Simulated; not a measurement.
A plane-wave DFT run (scalar-relativistic PAW potentials unless the input names others): input and command.

```yaml
crystal:
  lattice:
    - [6.1, 0.0, 0.0]
    - [0.0, 3.669, 0.0]
    - [0.0, 0.0, 6.2]
  atoms:
    - { symbol: Zr, position: [0.0, 0.5, 0.5] }
    - { symbol: Ti, position: [0.0, 0.0, 0.0] }
    - { symbol: Se, position: [0.25, 0.0, 0.33] }
    - { symbol: Se, position: [0.75, 0.0, 0.67] }
    - { symbol: Se, position: [0.25, 0.5, 0.83] }
    - { symbol: Se, position: [0.75, 0.5, 0.17] }
basis:
  ecutwfc: 420
kpoints:
  mp_grid: { grid: [6, 10, 6] }
hamiltonian:
  xc: pbe
  dispersion: d3bj
scf:
  occupations: { method: gaussian, width: 0.1 }
  max_iter: 75
output:
  forces: true
  eigenvalues: true
  stress: true
magnetization:
  spin_polarized: "yes please"
```

```bash
dft run input.yaml --threads 1 --pin off --max-ram 2560MiB --backend cpu --events-out ev --progress --plain --runs-dir out
```

Q: What will the program do with this input?

A: The program refuses it, because of a value of the wrong type (magnetization.spin_polarized: not typed → "yes please"). Without that key it is accepted.

Abridged log:
```
Error: YAML parse error: error: line 28 column 19: invalid boolean (strict mode expects true/false)
  --> <input>:28:19
   |
26 |   stress: true
27 | magnetization:
28 |   spin_polarized: "yes please"
   |                   ^ invalid boolean (strict mode expects true/false)
```